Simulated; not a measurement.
Molecular dynamics on a 2×2×1 supercell (16 atoms) of GeTe2Pb (ordering on rocksalt), relaxed with r2SCAN. Forces come from PBEsol: Langevin thermostat and barostat (NPT), 450 K, steps of 1 fs. Computed, non-magnetic; the trajectory is short and the cell small, so nothing here is a converged average. The structure comes from a prototype and may be hypothetical.

```yaml
crystal:
  lattice:
    - [8.897487368, 0.0, 0.0]
    - [0.0, 8.897487368, 0.0]
    - [0.0, 0.0, 6.3009295426]
  atoms:
    - { symbol: Ge, position: [0.0, 0.0, 0.0] }
    - { symbol: Te, position: [0.0, 0.0, 0.5] }
    - { symbol: Pb, position: [0.25, 0.25, 0.5] }
    - { symbol: Te, position: [0.25, 0.25, 0.0] }
    - { symbol: Ge, position: [0.0, 0.5, 0.0] }
    - { symbol: Te, position: [0.0, 0.5, 0.5] }
    - { symbol: Pb, position: [0.25, 0.75, 0.5] }
    - { symbol: Te, position: [0.25, 0.75, 0.0] }
    - { symbol: Ge, position: [0.5, 0.0, 0.0] }
    - { symbol: Te, position: [0.5, 0.0, 0.5] }
    - { symbol: Pb, position: [0.75, 0.25, 0.5] }
    - { symbol: Te, position: [0.75, 0.25, 0.0] }
    - { symbol: Ge, position: [0.5, 0.5, 0.0] }
    - { symbol: Te, position: [0.5, 0.5, 0.5] }
    - { symbol: Pb, position: [0.75, 0.75, 0.5] }
    - { symbol: Te, position: [0.75, 0.75, 0.0] }
kpoints:
  mp_grid: { grid: [2, 2, 2] }
hamiltonian:
  xc: pbesol
scf:
  occupations: { method: fermi_dirac, width: 0.039 }
md:
  ensemble: npt_langevin
  temperature: 450
  timestep: 1.0
  n_steps: 20
  initial_velocities: maxwell_boltzmann
  seed: 9365
```

Command: `dft run input.yaml --threads 4 --pin off --max-ram 3686MiB --backend cpu --events-out ev --progress --plain --runs-dir out`.

Task: It ran on 4 threads of Arm Neoverse V2, on a shared host, load about 0.3 per core. About how long did it take, and how much host memory at the peak?

Result: About 2.2 min, with a peak of 2.3 GiB.

```
step  t (fs)  T (K)  free energy F from step 0 (meV/atom)  kinetic energy (meV/atom)  pressure (GPa)  volume (Å³/atom)  largest force (eV/Å)
   0       0    422                                   0.0                       54.5           -1.06             31.18                  0.00
   1       1    416                                   0.0                       53.8           -1.06             31.18                  0.02
   2       2    445                                   0.0                       57.5           -1.05             31.18                  0.05
   3       3    445                                  -0.1                       57.5           -1.05             31.17                  0.07
   4       4    465                                  -0.1                       60.1           -1.03             31.17                  0.09
   5       5    474                                  -0.2                       61.2           -1.03             31.17                  0.11
   6       6    487                                  -0.2                       62.9           -1.02             31.17                  0.14
   7       7    476                                  -0.3                       61.5           -1.02             31.17                  0.16
   8       8    501                                  -0.4                       64.7           -1.00             31.16                  0.18
   9       9    523                                  -0.6                       67.6           -0.96             31.15                  0.20
  10      10    509                                  -0.8                       65.8           -0.94             31.12                  0.22
  11      11    568                                  -1.1                       73.4           -0.88             31.10                  0.24
  12      12    562                                  -1.3                       72.7           -0.85             31.08                  0.26
  13      13    554                                  -1.6                       71.6           -0.83             31.07                  0.29
  14      14    563                                  -1.9                       72.8           -0.79             31.04                  0.31
  15      15    537                                  -2.2                       69.4           -0.76             31.02                  0.33
  16      16    514                                  -2.6                       66.5           -0.71             30.98                  0.36
  17      17    524                                  -3.0                       67.7           -0.64             30.94                  0.38
  18      18    542                                  -3.5                       70.0           -0.57             30.89                  0.40
  19      19    547                                  -4.0                       70.7           -0.48             30.84                  0.43
  20      20    580                                  -4.5                       75.0           -0.37             30.78                  0.45
```

The temperature starts at 422 K, is lowest at step 1 (416 K, 1 fs) and ends at 580 K.

Positions (Å) and forces (eV/Å) at step 20:
```
cell (Å): 8.860 0.000 0.000; 0.000 8.860 0.000; 0.000 0.000 6.274
Ge  -0.001   0.041  -0.023    -0.096   0.296  -0.128
Te  -0.028   0.023   3.149     0.166  -0.065   0.112
Pb   2.238   2.204   3.146    -0.075   0.157  -0.023
Te   2.159   2.178  -0.007    -0.018  -0.269   0.018
Ge   0.043   4.503  -0.036    -0.024   0.293  -0.053
Te   0.001   4.445   3.090     0.176  -0.095   0.095
Pb   2.231   6.691   3.167    -0.108  -0.049  -0.057
Te   2.212   6.549  -0.014     0.012  -0.285   0.076
Ge   4.398   0.059  -0.071     0.179   0.276  -0.266
Te   4.513  -0.009   3.154    -0.383   0.070   0.228
Pb   6.644   2.203   3.147     0.086   0.291  -0.047
Te   6.674   2.184  -0.023    -0.076  -0.407   0.096
Ge   4.411   4.422   0.010     0.077   0.330  -0.170
Te   4.447   4.458   3.194    -0.149  -0.124   0.056
Pb   6.605   6.673   3.162     0.285  -0.167  -0.071
Te   6.605   6.599  -0.027    -0.054  -0.252   0.133
```
